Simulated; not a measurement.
Question: Each is relaxed and computed with plane-wave PAW PBEsol. Which is the only metal?
(A) YF3, Pnma (Y on 4c, F on 8d, F on 4c)
(B) Y3Ge4, Cmcm (Pearson symbol oS28)
(C) Ag2S, Cmcm (Ag on 4b, Ag on 4c, S on 4c)
(D) SiGe, wurtzite

Answer: B, Y3Ge4, Cmcm (Pearson symbol oS28). Y3Ge4: metal; YF3: gap 7.89 eV; SiGe: gap 0.35 eV (indirect); Ag2S: gap 0.95 eV (direct). Standing as an ambient phase not checked: Y3Ge4, Cmcm (Pearson symbol oS28); YF3, Pnma (Y on 4c, F on 8d, F on 4c); SiGe, wurtzite; Ag2S, Cmcm (Ag on 4b, Ag on 4c, S on 4c). All cells were relaxed under the symmetry of their starts (and spin orders); stability against distortions was not tested throughout. Rows with no word on spin ran without spin polarisation. Scalar-relativistic: spin–orbit coupling is off unless named, which matters more the heavier the elements.

Potentials: the later of the program's two PAW sets.
